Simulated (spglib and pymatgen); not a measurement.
Space group R-3, hexagonal axes (No. 148); a = b = 6.409 Å, c = 18.251 Å, α = β = 90.00°, γ = 120.00°

| atom | site | symmetry | x | y | z |
|---|---|---|---|---|---|
| Sc | 6c | 3. | 0.0000 | 0.0000 | 0.3333 |
| Cl | 18f | 1 | 0.3595 | 0.0001 | 0.0775 |

Can this crystal be polar, piezoelectric or chiral, and how many independent tensor components has it?


```
Quantity                                                                                                              Value
------------------------  -------------------------------------------------------------------------------------------------
Point group                                                                                                              -3
Centre of inversion                                                                                                     yes
Chiral (Sohncke) group                                                                                                   no
Spontaneous polarisation                                                                                          forbidden
Dielectric tensor                                                                     2 independent; non-zero ε11, ε22, ε33
Piezoelectric tensor                                                                                               all zero
Elastic tensor            7 independent; non-zero C11, C12, C13, C14, C15, C22, C23, C24, C25, C33, C44, C46, C55, C56, C66
```

(Cartesian frame: a along x, b in the xy plane; Voigt indices.)

Structure: Materials Project mp-23309, relaxed with DFT. (spglib and pymatgen; tolerance 0.01 Å.)
